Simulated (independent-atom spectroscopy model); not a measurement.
**Sr₃V₂O₇: electron backscattering and penetration**

Material: Sr₃V₂O₇, density 5.302 g/cm³ (from a cell in the Crystallography Open Database). Simulated by single-scattering Monte Carlo in a thick homogeneous target (6000 tracks per energy, so values carry statistical noise): Dirac partial-wave elastic cross sections of free atoms and continuous slowing down by the Joy-Luo formula, without straggling or secondary electrons. Tracks are followed down to 3 % of the beam energy or 100 eV, whichever is larger.

Input settings:

```yaml
task: "sem"
elements: ["Sr", "V", "O"]
counts: [3, 2, 7]
density: 5.302   # g/cm^3
beam_energy: [2, 5, 15]   # keV
tilt: 45   # deg
```

Beam tilt 45° from the normal.

```
beam (keV)  backscatter coefficient  mean exit energy / beam energy  depth holding 99 % of tracks (nm)  median deposition depth (nm)  radius holding 90 % of exits (nm)
         2                     0.35                            0.69                                 41                            11                                 24
         5                     0.36                            0.70                                170                            46                                100
        15                     0.39                            0.72                                990                           280                                630
```

Run: 0.70 s of CPU time on 1 thread of Intel(R) Xeon(R) Processor @ 2.60GHz (shared host), peak memory 0.87 GiB.
